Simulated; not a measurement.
A run. Input:

Input:
```yaml
crystal:
  lattice:
    - [2.9621657158, 0.0, 0.0]
    - [-1.4810828579, 2.5653107601, 0.0]
    - [0.0, 0.0, 5.497996398]
  atoms:
    - { symbol: Cd, position: [0.3333333333, 0.6666666667, 0.75] }
    - { symbol: Cd, position: [0.6666666667, 0.3333333333, 0.25] }
kpoints:
  mp_grid: { grid: [16, 16, 8] }
basis: { xc_grid: 2 }
hamiltonian:
  xc: pbesol
  pseudopotentials: { paw: { folder: ./paw }, kind: paw }
scf:
  occupations: { method: gaussian, width: 0.1 }
relax:
  f_tol: 0.01
  max_steps: 60
  cell: { stress_tol: 0.008 }
output: { eigenvalues: true }
```

Output (shortened):

```
Pseudopotential: Cd, paw, valence charge 20
Functional definition: PBEsol
Crystal: 2 atoms, lattice volume = 41.779 Å³
Basis set: ecut = 420 eV, 799 PW (Γ), exchange–correlation on 40×40×80 points (8 copies of the dense FFT grid, shifted against one another)
Bands: 24, of which v1, the nominal top of the filled ones, is band 20 counted from 1 (19 counted from 0)
Symmetry: 24 space group operations
Space group: P63/mmc (ITA 194), of the structure as read, at distance tolerance 3.5e-5 Å
k-points: 150 of 2048
SCF iter   1: F=—  HF=-16368.462694 eV  |F-HF|=—  |Δ(HF+E_count)|=         —  Δρ=3.61e-2  dr2=6.40e-1  ethr=3.10e-3  ⟨swp⟩=4.7  Hψ=13181  notcnv=0
preconditioner: auto → Kerker (q_TF=auto, 2.709 Å⁻¹)
SCF iter   2: F=—  HF=-16368.314932 eV  |F-HF|=—  |Δ(HF+E_count)|=   1.48e-1  Δρ=1.76e-2  dr2=1.58e-1  ethr=1.60e-3  ⟨swp⟩=2.4  Hψ=5950  notcnv=0  defer=6
SCF iter   3: F=—  HF=-16368.268586 eV  |F-HF|=—  |Δ(HF+E_count)|=   4.63e-2  Δρ=5.84e-3  dr2=1.63e-2  ethr=3.96e-4  ⟨swp⟩=2.2  Hψ=5204  notcnv=0  defer=6
SCF iter   4: F=—  HF=-16368.266173 eV  |F-HF|=—  |Δ(HF+E_count)|=   2.41e-3  Δρ=1.74e-3  dr2=7.02e-4  ethr=4.06e-5  ⟨swp⟩=2.4  Hψ=6254  notcnv=0  defer=6
SCF iter   5: F=—  HF=-16368.266333 eV  |F-HF|=—  |Δ(HF+E_count)|=   1.60e-4  Δρ=2.35e-4  dr2=2.02e-5  ethr=1.76e-6  ⟨swp⟩=2.1  Hψ=6636  notcnv=0  defer=6
SCF iter   6: F=—  HF=-16368.266361 eV  |F-HF|=—  |Δ(HF+E_count)|=   2.80e-5  Δρ=5.24e-5  dr2=1.23e-6  ethr=5.06e-8  ⟨swp⟩=1.1  Hψ=3605  notcnv=0  defer=6
SCF iter   7: F=-16368.266361 eV  HF=-16368.266361 eV  |F-HF|=7.64e-9  |Δ(HF+E_count)|=   1.67e-7  Δρ=1.06e-5  dr2=4.36e-8  ethr=2.50e-10  ⟨swp⟩=5.3  Hψ=14605  notcnv=0
SCF 1 converged in 7 iterations: F = -16368.266361 eV  dr2 = 4.36e-8
relax step   1: F+E_penalty+E_count = -16368.26636143 eV  Δ(F+E_penalty+E_count) = +0.000e0 eV  max|allowed force component| = 8.327e-17 eV/Å  Δτ_max = 0.0000 Å  P = +0.052 GPa  Ω = 41.779 Å³  (7 SCF iters, dr2 threshold 1.00e-7 eV, accepted)
Crystal: 2 atoms, lattice volume = 41.781 Å³
iter 1 solved again at ethr=6.98e-8 eV; its pass at ethr=3.10e-3 eV (dr2=2.79e-5 eV) is discarded
SCF iter   1: F=—  HF=-16368.266653 eV  |F-HF|=—  |Δ(HF+E_count)|=         —  Δρ=2.04e-4  dr2=2.26e-5  ethr=6.98e-8  ⟨swp⟩=2.3  Hψ=17037  notcnv=0
preconditioner: auto → Kerker (q_TF=auto, 2.709 Å⁻¹)
SCF iter   2: F=—  HF=-16368.266669 eV  |F-HF|=—  |Δ(HF+E_count)|=   1.62e-5  Δρ=1.39e-4  dr2=1.13e-5  ethr=5.66e-8  ⟨swp⟩=1.0  Hψ=3600  notcnv=0
SCF iter   3: F=—  HF=-16368.266666 eV  |F-HF|=—  |Δ(HF+E_count)|=   2.88e-6  Δρ=3.73e-5  dr2=5.60e-7  ethr=2.82e-8  ⟨swp⟩=1.7  Hψ=3784  notcnv=0
SCF iter   4: F=-16368.266666 eV  HF=-16368.266666 eV  |F-HF|=1.97e-8  |Δ(HF+E_count)|=   2.50e-7  Δρ=8.97e-6  dr2=3.54e-8  ethr=5.00e-10  ⟨swp⟩=5.0  Hψ=14400  notcnv=0
SCF 2 converged in 4 iterations: F = -16368.266666 eV  dr2 = 3.54e-8
relax step   2: F+E_penalty+E_count = -16368.26666617 eV  Δ(F+E_penalty+E_count) = -3.047e-4 eV  max|allowed force component| = 2.961e-16 eV/Å  Δτ_max = 0.0000 Å  P = -0.037 GPa  Ω = 41.781 Å³  energy of the carried Pulay correction = -1.900e-6 eV  (4 SCF …
Crystal: 2 atoms, lattice volume = 41.700 Å³
iter 1 solved again at ethr=1.59e-8 eV; its pass at ethr=3.10e-3 eV (dr2=6.36e-6 eV) is discarded
SCF iter   1: F=—  HF=-16368.266686 eV  |F-HF|=—  |Δ(HF+E_count)|=         —  Δρ=1.19e-4  dr2=8.33e-6  ethr=1.59e-8  ⟨swp⟩=2.6  Hψ=17089  notcnv=0
preconditioner: auto → Kerker (q_TF=auto, 2.709 Å⁻¹)
SCF iter   2: F=—  HF=-16368.266703 eV  |F-HF|=—  |Δ(HF+E_count)|=   1.62e-5  Δρ=6.88e-5  dr2=3.13e-6  ethr=1.59e-8  ⟨swp⟩=2.4  Hψ=5344  notcnv=0
SCF iter   3: F=—  HF=-16368.266702 eV  |F-HF|=—  |Δ(HF+E_count)|=   9.14e-7  Δρ=2.43e-5  dr2=3.89e-7  ethr=7.83e-9  ⟨swp⟩=1.2  Hψ=3702  notcnv=0
SCF iter   4: F=-16368.266702 eV  HF=-16368.266702 eV  |F-HF|=8.48e-9  |Δ(HF+E_count)|=   1.04e-7  Δρ=6.80e-6  dr2=1.76e-8  ethr=9.39e-11  ⟨swp⟩=2.4  Hψ=12745  notcnv=0
SCF 3 converged in 4 iterations: F = -16368.266702 eV  dr2 = 1.76e-8
relax step   3: F+E_penalty+E_count = -16368.26670162 eV  Δ(F+E_penalty+E_count) = -3.546e-5 eV  max|allowed force component| = 5.089e-17 eV/Å  Δτ_max = 0.0000 Å  P = +0.048 GPa  Ω = 41.700 Å³  energy of the carried Pulay correction = +9.641e-6 eV  (4 SCF …
Crystal: 2 atoms, lattice volume = 41.738 Å³
iter 1 solved again at ethr=1.45e-9 eV; its pass at ethr=3.10e-3 eV (dr2=5.80e-7 eV) is discarded
SCF iter   1: F=—  HF=-16368.266683 eV  |F-HF|=—  |Δ(HF+E_count)|=         —  Δρ=5.87e-5  dr2=1.55e-6  ethr=1.45e-9  ⟨swp⟩=2.3  Hψ=17037  notcnv=0
preconditioner: auto → Kerker (q_TF=auto, 2.709 Å⁻¹)
SCF iter   2: F=—  HF=-16368.266701 eV  |F-HF|=—  |Δ(HF+E_count)|=   1.77e-5  Δρ=2.41e-5  dr2=3.09e-7  ethr=1.45e-9  ⟨swp⟩=2.3  Hψ=6016  notcnv=0
SCF iter   3: F=—  HF=-16368.266701 eV  |F-HF|=—  |Δ(HF+E_count)|=   1.16e-7  Δρ=8.23e-6  dr2=3.32e-8  ethr=7.73e-10  ⟨swp⟩=2.4  Hψ=4930  notcnv=0
SCF iter   4: F=-16368.266701 eV  HF=-16368.266701 eV  |F-HF|=2.24e-10  |Δ(HF+E_count)|=   6.80e-9  Δρ=2.64e-6  dr2=1.51e-9  ethr=1.44e-11  ⟨swp⟩=4.0  Hψ=11934  notcnv=0
SCF 4 converged in 4 iterations: F = -16368.266701 eV  dr2 = 1.51e-9
relax step   4: F+E_penalty+E_count = -16368.26670090 eV  Δ(F+E_penalty+E_count) = +7.283e-7 eV  max|allowed force component| = 1.480e-16 eV/Å  Δτ_max = 0.0000 Å  P = -0.006 GPa  Ω = 41.738 Å³  energy of the carried Pulay correction = +3.874e-6 eV  (4 SCF …
Crystal: 2 atoms, lattice volume = 41.735 Å³
iter 1 solved again at ethr=2.96e-11 eV; its pass at ethr=3.10e-3 eV (dr2=1.18e-8 eV) is discarded
SCF iter   1: F=—  HF=-16368.266683 eV  |F-HF|=—  |Δ(HF+E_count)|=         —  Δρ=7.98e-6  dr2=2.25e-8  ethr=2.96e-11  ⟨swp⟩=2.1  Hψ=16984  notcnv=0
preconditioner: auto → Kerker (q_TF=auto, 2.709 Å⁻¹)
SCF iter   2: F=—  HF=-16368.266702 eV  |F-HF|=—  |Δ(HF+E_count)|=   1.81e-5  Δρ=3.35e-6  dr2=4.91e-9  ethr=2.96e-11  ⟨swp⟩=2.0  Hψ=5406  notcnv=0
SCF iter   3: F=—  HF=-16368.266702 eV  |F-HF|=—  |Δ(HF+E_count)|=   1.40e-9  Δρ=1.15e-6  dr2=7.02e-10  ethr=1.23e-11  ⟨swp⟩=1.3  Hψ=4081  notcnv=0
SCF iter   4: F=-16368.266702 eV  HF=-16368.266702 eV  |F-HF|=3.64e-11  |Δ(HF+E_count)|=  1.49e-10  Δρ=3.71e-7  dr2=7.13e-11  ethr=1.00e-12  ⟨swp⟩=4.0  Hψ=11959  notcnv=0
SCF 5 converged in 4 iterations: F = -16368.266702 eV  dr2 = 7.13e-11
relax step   5: F+E_penalty+E_count = -16368.26670157 eV  Δ(F+E_penalty+E_count) = -6.708e-7 eV  max|allowed force component| = 2.082e-16 eV/Å  Δτ_max = 0.0000 Å  P =  0.000 GPa  Ω = 41.735 Å³  energy of the carried Pulay correction = +4.425e-6 eV  (4 SCF …
Crystal: 2 atoms, lattice volume = 41.735 Å³
iter 1 solved again at ethr=2.01e-9 eV; its pass at ethr=3.10e-3 eV (dr2=8.03e-7 eV) is discarded
SCF iter   1: F=—  HF=-16368.266680 eV  |F-HF|=—  |Δ(HF+E_count)|=         —  Δρ=6.05e-6  dr2=2.33e-9  ethr=2.01e-9  ⟨swp⟩=3.8  Hψ=23531  notcnv=0
preconditioner: auto → Kerker (q_TF=auto, 2.709 Å⁻¹)
SCF iter   2: F=—  HF=-16368.266699 eV  |F-HF|=—  |Δ(HF+E_count)|=   1.81e-5  Δρ=3.13e-6  dr2=6.32e-10  ethr=5.83e-12  ⟨swp⟩=2.0  Hψ=6608  notcnv=0
SCF iter   3: F=—  HF=-16368.266699 eV  |F-HF|=—  |Δ(HF+E_count)|=   1.62e-9  Δρ=3.76e-7  dr2=2.46e-11  ethr=1.58e-12  ⟨swp⟩=2.4  Hψ=5922  notcnv=0
SCF iter   4: F=—  HF=-16368.266699 eV  |F-HF|=—  |Δ(HF+E_count)|=  1.64e-11  Δρ=1.06e-7  dr2=4.99e-12  ethr=6.15e-14 (applied; sched 1.00e-12)  ⟨swp⟩=2.1  Hψ=6050  notcnv=0
SCF iter   5: F=-16368.266699 eV  HF=-16368.266699 eV  |F-HF|=1.82e-12  |Δ(HF+E_count)|=  1.82e-12  Δρ=4.31e-8  dr2=2.08e-13  ethr=1.00e-12  ⟨swp⟩=2.8  Hψ=13344  notcnv=0
SCF 6 converged in 5 iterations: F = -16368.266699 eV  dr2 = 2.08e-13
relax step   6: F+E_penalty+E_count = -16368.26669854 eV  Δ(F+E_penalty+E_count) = +3.032e-6 eV  max|allowed force component| = 2.220e-16 eV/Å  Δτ_max = 0.0000 Å  P =  0.000 GPa  Ω = 41.735 Å³  stress off target by 7.63e-4 GPa  SCF on the basis re-selected at …
basis re-selected at this cell: Δ(F+E_penalty+E_count) = +3.032e-6 eV, ΔP =  0.000 GPa vs the last step
the relaxation is at rest under the 24 symmetry operations that the run kept from its start: a minimum is not shown …
SCF converged after 5 iterations
Stability not checked: this state was not tested for a lower state beside it, because too few of the mixer's solves of this state at the end of the SCF gave a …
Free energy (F): -16368.266699 eV
Harris-Foulkes:  -16368.266699 eV  (|F-HF|=1.82e-12)
Internal energy: -16368.265210 eV  (E = F + TS)
E sigma→0 (E₀):  -16368.265954 eV
Entropy (-TS):   -0.001488 eV (-0.744 meV/atom)
Fermi energy:    15.226949 eV
--- Per-component energies (eV) ---
  E_band       = -769.906571
  E_kinetic    = 881.872186
  E_local      = -5799.483748  (includes V_loc(G=0)·N_el)
  E_nonlocal   = 242.544445
  E_hartree    = 2703.240950
  E_xc         = -312.684539
  E_vxc        = -393.634278  (∫ρ·V_xc dr)
  E_paw        = -8055.811175  (= ΣΔE_a)
  E_vpaw       = -1107.687788  (= ΣTr[D̂ρ^β])
  E_aug_tail   = 0.000710  (compensation charges beyond the density's cutoff)
  E_ewald      = -6028.627960
  E_core_change = 0.683922  (= ΣΔE_core)
  E_smearing   = -0.001488  (= −TS)
  E_closure    =  0.000000  (closes the sum)
  Σ components = -16368.266699   (vs F -16368.266699, Δ=0.00e0)
  [band-id]    e_kinetic+e_local+e_nonlocal+2·e_hartree+e_vxc+e_vpaw+e_augmentation_tail = -769.906574   (vs E_band -769.906571, Δ=-2.66e-6)
--- Forces (eV/Å), atoms counted from 1 ---
  atom   1  Cd     0.00000000     0.00000000     0.00000000
  atom   2  Cd     0.00000000     0.00000000     0.00000000
  max |Σ_I F_I| component: 0.00e0 eV/Å
--- Stress (GPa, compression-positive) ---
       -0.000763       0.000000       0.000000
        0.000000      -0.000763       0.000000
        0.000000       0.000000       0.000219
  P = ⅓ Tr σ = -0.0004 GPa (-0.004 kbar)
--- Band table (eV; the first three rows and the last of 150) ---
  k-point 0: bands = ["-87.8501", "-87.8485", "-48.9360", "-48.9104", "-48.8961", "-48.8961", "-48.8931", "-48.8931", "5.2140", "5.5365", "5.9022", "5.9022", "5.9652", "5.9652", "6.0320", "6.4239", "6.4239", "6.7316", "6.7316", "12.0214", "12.4146", …
  k-point 1: bands = ["-87.8500", "-87.8486", "-48.9351", "-48.9113", "-48.8959", "-48.8959", "-48.8932", "-48.8932", "5.2262", "5.5247", "5.9004", "5.9004", "5.9596", "5.9596", "6.1312", "6.4400", "6.4400", "6.7232", "6.7232", "10.7943", "13.8009", …
  k-point 2: bands = ["-87.8499", "-87.8487", "-48.9323", "-48.9141", "-48.8956", "-48.8956", "-48.8935", "-48.8935", "5.2609", "5.4901", "5.8978", "5.8978", "5.9450", "5.9450", "6.4293", "6.4831", "6.4831", "6.6979", "6.6979", "9.5587", "15.5122", "23.4202", …
  k-point 149: bands = ["-87.8445", "-87.8445", "-48.9377", "-48.9377", "-48.9309", "-48.9309", "-48.9146", "-48.9146", "5.6629", "5.6629", "5.8785", "5.8785", "6.0786", "6.0786", "6.2780", "6.2780", "6.7323", "6.7323", "15.4370", "15.4370", "16.9759", …
--- Relaxed structure (5 steps of the walk, 5 accepted, 1 SCFs on fresh bases) ---
  F+E_penalty+E_count = -16368.26669854 eV   max|allowed force component| = 2.220e-16 eV/Å   (the final SCF, on the basis selected at the relaxed cell)
  cell:  # Å, volume = 41.7350 Å³
    - [2.9685973501111294, 0.0, 0.0]
    - [-1.4842986750555647, 2.570880718803405, 0.0]
    - [0.0, 0.0, 5.468486401043315]
  atoms:
    - { symbol: Cd, position: [0.33333333333333337, 0.6666666666666667, 0.7500000000000001] }
    - { symbol: Cd, position: [0.6666666666666667, 0.33333333333333337, 0.25] }
```

Cost: very roughly 30 core-seconds on shared cores.

Space group P6_3/mmc (hcp (Mg type)). Symmetry was held in the PBEsol relaxation. Spin–orbit coupling is left out wherever it is not named.

Potentials: the earlier of the program's two PAW sets. The files were generated under PBE; for other functionals the program regenerates the frozen cores, and for LDA and PBEsol the local potential too.

The program is a plane-wave DFT code.
